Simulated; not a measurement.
KNbO3 (cubic perovskite, Pm-3m) under volume change, plane-wave PAW PBE, scaled uniformly.

| V (Å³/atom) | E − E(relaxed) (meV/atom) | P (GPa) |
|---|---|---|
| 11.880 | 68.9 | 20.47 |
| 12.272 | 28.9 | 12.49 |
| 12.664 | ___ | ___ |
| 13.055 | 0.0 | 0.00 |
| 13.447 | 6.1 | -4.86 |
| 13.839 | 23.2 | -8.97 |
| 14.230 | ___ | ___ |

### Question
Fill in the missing entries.

### Answer

- 12.664, E − E(relaxed) (meV/atom): 6.8
- 12.664, P (GPa): 5.73
- 14.230, E − E(relaxed) (meV/atom): 49.4
- 14.230, P (GPa): -12.45

### Question
What does a third-order Birch–Murnaghan fit give for V₀, B₀ and B′?

### Answer
V₀ = 13.06 Å³/atom, B₀ = 175 GPa, B′ = 4.5.

This is a known high-temperature phase of the composition, computed here at zero pressure and temperature. The PBE relaxation kept the symmetry of its start; its stability against distortions is not shown here. The run is not spin-polarised.

Potentials: the later of the program's two PAW sets.
